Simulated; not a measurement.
Phonons of a relaxed structure of SiRu by density-functional perturbation theory (low response-accuracy setting, no LO–TO term) at Γ and zone-boundary points with q components 0 or ½ of the primitive reciprocal vectors. Level of theory: PBEsol (plane waves to 420 eV, PAW, scalar-relativistic). Γ-centred k-mesh 12×12×12, Fermi–Dirac smearing 0.05 eV. The values are rounded to 5 cm⁻¹; in metals and narrow-gap cells they move by 10 % and more with mesh and smearing.

```xyz
2
Lattice="2.9100 0.0000 0.0000 0.0000 2.9100 0.0000 0.0000 0.0000 2.9100" Properties=species:S:1:pos:R:3 pbc="T T T"
Si     0.0000     0.0000     0.0000
Ru     1.4550     1.4550     1.4550
```

Space group Pm-3m (No. 221), CsCl type.

```csv
q,wavenumbers (cm⁻¹; i marks imaginary)
Γ,"0 (×3), 230 (×3)"
"X (½, 0, 0)","105 (×2), 265, 285 (×2), 480"
"M (½, ½, 0)","135, 220 (×2), 225, 325 (×2)"
"R (½, ½, ½)","250 (×3), 330 (×3)"
```

Problem. What do these wavenumbers say about the structure?

Solution. No instability shows at these points (nothing beyond 15i cm⁻¹, the threshold used here). Other wavevectors were not sampled, so this does not prove stability.

No spin polarisation in the result.

The first start was generated by placing the elements on the sites of a structure type. Materials Project lists a structure of SiRu in the same space group, Pm-3m (No. 221); the sites were not compared with it, nor with measured phases.
